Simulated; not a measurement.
Sb₂S₃ in space group Pnma (No. 62; Pearson symbol oP20) at seven volumes, DFT-r²SCAN+D4 with PAW potentials, shape and atoms relaxed at each. One row is withheld.

```csv
V (Å³/atom),P (GPa),gap on the k-mesh (eV)
22.652,?,?
23.399,1.88,1.41
24.145,0.81,1.49
24.892,0.00,1.53
25.639,-0.60,1.57
26.386,-1.02,1.61
27.132,-1.32,1.64
```

Q: Fit the shown pressures and predict the withheld one.

A: Third-order Birch–Murnaghan: P = (3/2)B₀(x^(7/2) − x^(5/2))[1 + (3/4)(B′ − 4)(x − 1)] with x = (V₀/V)^(2/3). Least squares on the six rows gives V₀ = 24.892 Å³/atom, B₀ = 23.13 GPa, B′ = 9.11. At V = 22.652, x = 1.0649 and P = 3.29 GPa. The run itself gave 3.26 GPa.

Q: Do the same for the gap.

A: A parabola in y = ln(V/V₀) gives E_g = 1.53 + (1.6)y + (-4)y² eV; at y = -0.0943 that is 1.34 eV. The run gave 1.26 eV, so the parabola fails when extrapolated to this compression: the gap falls faster there than the other six rows suggest. The band edges may move to other bands or points, but these rows alone can't tell.

The cell was relaxed with r²SCAN+D4 under the symmetry of its start. Scalar-relativistic: spin–orbit coupling is off unless named, which matters more the heavier the elements.

Potentials: the later of the program's two PAW sets.
